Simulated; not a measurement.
How much do the gradients of CdSe depend on the method?

Cell: a COD entry (the entry's cell lengths or inner coordinates differ somewhat from later room-temperature determinations), taken as it stands.

```
CELL_PARAMETERS angstrom
4.30000 0.00000 0.00000
-2.15000 3.72391 0.00000
0.00000 0.00000 7.02000
ATOMIC_POSITIONS crystal
Cd 0.33333 0.66667 0.00000
Cd 0.66667 0.33333 0.50000
Se 0.33333 0.66667 0.38500
Se 0.66667 0.33333 0.88500
```

Sites (sets of like atoms) are named by element and the number of their first atom in this list.

First run. Level of theory: DFT, PBE, plane waves and PAW, scalar-relativistic, 420 eV cutoff, Γ-centred 9×9×5 k-points, Fermi–Dirac smearing 0.01 eV.

```
site  atom  V_zz (10²¹ V/m²)     η
  Cd     1              3.00  0.00
  Se     3             -1.62  0.00
```

Second run. The same atoms and settings, except that the functional is r2SCAN and the cutoff is 500 eV.

Problem. Given the first result, estimate the second.

Solution. 

| site | atom | V_zz | η | change of V_zz |
| --- | --- | --- | --- | --- |
| Cd | 1 | 3.29 | 0.00 | +0.29 |
| Se | 3 | -1.52 | 0.00 | +0.10 |

The largest change of V_zz is on Cd, from 3.00 to 3.29. In per cent, |V_zz| changes by +10 on Cd, -6 on Se (all sites that start above 0.5).

The largest force is 0.3 eV/Å, so the atoms aren't at the calculated equilibrium and relaxing them would move these values. Without spin–orbit coupling (the program notes it for Cd) the gradients can shift by some per cent, and by up to a factor of two, as the program warns.

Cost: of two timed runs behind this (inputs of 4 atoms), the shorter needed 41 s of wall time and the longer 88 s, on one thread of Arm Neoverse N1. Launch command: `dft run input.yaml --threads 1 --pin off --max-ram 3072MiB --backend cpu --events-out ev --progress --plain --runs-dir out`. The hosts were shared with other jobs. The program was a development build.
